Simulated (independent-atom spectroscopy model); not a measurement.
# X-ray reflectivity of IrO₂ / MgO

Simulated: specular X-ray reflectivity by Parratt recursion with Névot-Croce roughness and Henke factors; no beam divergence or background; θ is the grazing angle of incidence, not 2θ. Photon energy 8047.8 eV; layers from the top.

```
layer  density (g/cm³)  thickness (nm)  roughness of its top (nm)
 IrO₂             11.2            51.4                        0.8
  MgO             3.58       substrate                       0.91
```

```csv
θ (°),log₁₀ R
0.07,-0.01
0.09,-0.02
0.11,-0.02
0.13,-0.02
0.15,-0.03
0.17,-0.03
0.19,-0.03
0.21,-0.04
0.23,-0.04
0.25,-0.05
0.27,-0.06
0.29,-0.06
0.31,-0.07
0.33,-0.08
0.35,-0.10
0.37,-0.12
0.39,-0.15
0.41,-0.20
0.43,-0.33
0.45,-0.56
0.47,-0.79
0.49,-0.95
0.51,-1.15
0.53,-1.15
0.55,-1.49
0.57,-1.40
0.59,-1.50
0.61,-1.86
0.63,-1.67
0.65,-1.74
0.67,-2.15
0.69,-1.99
0.71,-1.92
0.73,-2.29
0.75,-2.39
0.77,-2.14
0.79,-2.30
0.81,-2.74
0.83,-2.51
0.85,-2.39
0.87,-2.69
0.89,-3.00
0.91,-2.67
0.93,-2.66
0.95,-3.05
0.97,-3.19
0.99,-2.88
1.01,-2.93
1.03,-3.36
1.05,-3.39
```

The reflectivity stays below one half from 0.43° on. Away from its ends the grid shows 7 minima deeper than 0.02 in log₁₀ R, and log₁₀ R is -3.4 at 1.05°.
